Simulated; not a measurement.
The slice is one period of a {100} plane through atoms; its size isn't given.

Calculation: PBE (plane waves to 420 eV, PAW, scalar-relativistic). Inside the PAW spheres the values are not all-electron values, and peaks at nuclei hang on which shells count as valence.

```
|========-:..         ..:-=======|
|=======--:..         ..:--======|
|=======-::..         ..::-======|
|======--::..         ..::--=====|
|======-::...............::-=====|
|====---::...............::---===|
|==---:::....:::::::::....:::---=|
|---::::...:::::::::::::...::::--|
|:::::....:::---------:::....::::|
|........:::----===----:::.......|
|........::---==+++==---::.......|
|     ..::---=++***++=---::..    |
|     ..::--=+*#####*+=--::..    |
|     ..::--=+#%%%%%#+=--::..    |
|     ..::-=+*#%@@@%#*+=-::..    |
|     ..:--=+*#%@@@%#*+=--:..    |
|     ..::-=+*#%@@@%#*+=-::..    |
|     ..::--=+#%%%%%#+=--::..    |
|     ..::--=+*#####*+=--::..    |
|     ..::---=++***++=---::..    |
|........::---==+++==---::.......|
|........:::----===----:::.......|
|:::::....:::---------:::....::::|
|---::::...:::::::::::::...::::--|
|==---:::....:::::::::....:::---=|
|====---::...............::---===|
|======-::...............::-=====|
|======--::..         ..::--=====|
|=======-::..         ..::-======|
|=======--:..         ..:--======|
|========-:..         ..:-=======|
|========-:..         ..:-=======|
```
Scale: ten equal steps from -1.19 (start of ' ') to 1.66 (end of '@'), in the order ' .:-=+*#%@'. Values: log₁₀ of the valence density in e/Å³. The map has 32 points along u (one character each, u = 0 at the left) and 32 along v (v = 0 in the bottom row). The scale is logarithmic, as a density can span decades between atoms and voids.

```
|xxxx7999851000000000001589997xxx|
|xxxx8999741000001000001479998xxx|
|xxx899986310001121100013689998xx|
|77899997410001233321000147999987|
|99999975210123456543210125799999|
|99999753101245677765421013579999|
|99987531112467888887642111357899|
|88764211124678899988764211124678|
|55421101246889999999886421011245|
|21110012468899999999988642100111|
|00000124688999988899998864210000|
|00000246789998877788999876420000|
|00001357899987xxxxx7899987531000|
|0001246889998xxxxxxx899988642100|
|0001357899987xxxxxxx789998753100|
|0012367899987xxxxxxx789998763210|
|0001357899987xxxxxxx789998753100|
|0001246889998xxxxxxx899988642100|
|00001357899987xxxxx7899987531000|
|00000246789998877788999876420000|
|00000124688999988899998864210000|
|21110012468899999999988642100111|
|55421101246889999999886421011245|
|88764211124678899988764211124678|
|99987531112467888887642111357899|
|99999753101245677765421013579999|
|99999975210123456543210125799999|
|77899997410001233321000147999987|
|xxx899986310001121100013689998xx|
|xxxx8999741000001000001479998xxx|
|xxxx7999851000000000001589997xxx|
|xxxx7999852000000000002589997xxx|
```
Scale: ten equal steps from 0.07 (start of '0') to 0.84 (end of '9'), in the order '0123456789'. Values: electron localisation function (ELF). The map has 32 points along u (one character each, u = 0 at the left) and 32 along v (v = 0 in the bottom row). Points within 0.5 Å of a nucleus are blanked (x), as the pseudised field means little there.

Problem. Which relaxed crystal do these maps come from?
(A) LaSe (rock salt)
(B) PbTe (rock salt)
(C) TiC (rock salt)
(D) NbN (rock salt)

Solution. A, LaSe (rock salt). Atoms on the slice: La at (0.00, 0.00); Se at (0.50, 0.50)

All were relaxed with their symmetry unable to fall. LaSe is run without spin polarisation. NbN is run without spin polarisation. Spin-orbit coupling is left out. This is a high-temperature form of NbN. TiC is run without spin polarisation.
